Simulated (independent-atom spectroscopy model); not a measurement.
**Angle-resolved photoemission from 11 nm Be on Al₂O₃**

Simulated: angle-resolved photoelectron peak ratio of a uniform film on a substrate, with effective attenuation lengths from TPP-2M inelastic mean free paths (nominal band gaps) corrected for elastic scattering by the single-scattering albedo, Dirac-Hartree-Slater cross sections, magic-angle geometry in the dipole approximation. Angles are from the surface normal. Film Be (1.68 g/cm³) on Al₂O₃ (3.95 g/cm³), photon energy 1253.6 eV, peaks Be 1s (film) and O 1s (substrate).

Attenuation lengths: 2.67 nm for the film peak in the film, 1.84 nm for the substrate peak in the film and 1.62 nm in the substrate.

The ratio is R = R∞·[1 − exp(−d/(L_f cos θ))]/exp(−d/(L_s cos θ)), with L_f and L_s the first two lengths and R∞ = 0.1857 the ratio of the bulk signals, which holds the third.

```tsv
emission angle (°)	film/substrate ratio
0	73.2
10	80.3
20	108
30	186
```
